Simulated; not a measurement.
ZrSi$_{2}$ in space group Cmcm (No. 63; Si on 4c, Si on 4c, Zr on 4c) is relaxed with DFT-LDA with PAW potentials. What lattice parameters of the conventional cell result?

a = 3.650 Å, b = 14.496 Å, c = 3.634 Å.

Give the free coordinates with the occupied sites.

In one choice of origin and axes:

| atom | site | symmetry | x | y | z |
|---|---|---|---|---|---|
| Si | 4c | m2m | 0.0000 | 0.0538 | 0.2500 |
| Si | 4c | m2m | 0.0000 | 0.2499 | 0.7500 |
| Zr | 4c | m2m | 0.0000 | 0.3952 | 0.2500 |

Is it a metal or does it have a gap at this level?

No gap at this level.

The LDA relaxation kept the symmetry of its start. The run is not spin-polarised. Spin–orbit coupling is left out wherever it is not named.

Potentials: the later of the program's two PAW sets.
